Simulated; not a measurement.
# Energy ranking of HfBiO4 structures

Computed with an electronic-structure code, DFT PBE, scalar-relativistic, plane waves, PAW. All cells share a 420 eV cutoff and Γ-centred k meshes spaced at most about 0.3 Å⁻¹ (about 0.25 or finer for metals, 2π included). No spin polarisation.

Formation energies are uncorrected and refer to the elements' standard structures at the same level (O₂ as a molecule).

All energies are static (0 K, no zero-point motion). Only the structures computed here compete, so a lower one can exist. Spin–orbit coupling, which can matter for Bi and Hf, is left out. In P4/mmm, P6/mmm, Fmmm, F-43m an odd number of electrons in the primitive cell allows no gap without spin; a larger cell or a magnetic state could open one. A magnetic state wasn't ruled out in cells without spin, among them P4/mmm, P6/mmm, Fmmm, F-43m.

Invented guesses were relaxed alike, and ends that match in structure were merged. ΔE counts from the first row. Coordination counts O atoms around Bi and Hf (those within 1.25 times the shortest such distance or 1.15 times the sum of covalent radii, 1.27 where that leaves under three; a plus sign parts nearer from farther groups; the shortest distance is added where it exceeds 1.18 times the sum of covalent radii). The ends were matched against large subsets of the Crystallography Open Database and the Materials Project, so a missing match doesn't prove that a structure is unreported.

```csv
#,reached from,type and space group,atoms,Å³/atom,coordination,ΔE (meV/atom),gap on mesh (eV),in databases
1,CePrO4 type (P4/mmm),P4/mmm (No. 123),6,12.3,"Hf 8, Bi 8",0,0.00,no match
2,ZrNbB4 type (P6/mmm),P6/mmm (No. 191),6,11.6,"Hf 12, Bi 12 from 2.7 Å",1365,0.00,no match
3,random cell,Fmmm (No. 69),6,17.4,"Hf 2+4, Bi 2",1873,0.00,no match
4,DyCdNi4 type (F-43m),F-43m (No. 216),6,12.3,"Hf 12, Bi 12 from 2.8 Å",2552,0.00,no match
```

The lowest: Space group P4/mmm (No. 123), tetragonal, a = 3.727 Å, c = 5.328 Å. Around Hf lie 8 O at 2.24 Å; around Bi lie 8 O at 2.35 Å; O is surrounded by 2 Hf at 2.24 Å, 2 Bi at 2.35 Å, 1 O at 2.48 Å, 4 O at 2.64 Å and 1 O at 2.85 Å. Its energy over the elements is −2.09 eV/atom. A negative formation energy is needed for stability but isn't enough: competing phases decide. An observed structure of this formula, if there is one, may be missing.

```
Hf Bi O
1.0
     3.72707    0.00000    0.00000
     0.00000    3.72707    0.00000
     0.00000    0.00000    5.32766
Hf Bi O
1 1 4
Direct
  0.00000 0.00000 0.00000
  0.50000 0.50000 0.50000
  0.50000 0.00000 0.76740
  0.00000 0.50000 0.23261
  0.50000 0.00000 0.23261
  0.00000 0.50000 0.76740
```

The second: Space group P6/mmm (No. 191), hexagonal, a = 3.717 Å, c = 5.821 Å. Hf has 12 O at 2.49 Å and 2 Bi at 2.91 Å; Bi is surrounded by 12 O at 2.71 Å and 2 Hf at 2.91 Å; O is surrounded by 3 O at 2.15 Å, 3 Hf at 2.49 Å, 1 O at 2.52 Å and 3 Bi at 2.71 Å. Counting O atoms around Bi and Hf, the first has Hf 8, Bi 8 and the second has Hf 12, Bi 12 from 2.7 Å. Cells relaxed within their symmetry can be saddle points.

```
Hf Bi O
1.0
     3.71732    0.00000    0.00000
    -1.85866    3.21930    0.00000
     0.00000    0.00000    5.82077
Hf Bi O
1 1 4
Cartesian
  0.0000 0.0000 2.9104
  0.0000 0.0000 0.0000
  0.0000 2.1462 4.1726
  0.0000 2.1462 1.6482
  1.8587 1.0731 4.1726
  1.8587 1.0731 1.6482
```

Some types were kept out of the candidates beforehand, so the set may lack a known form.
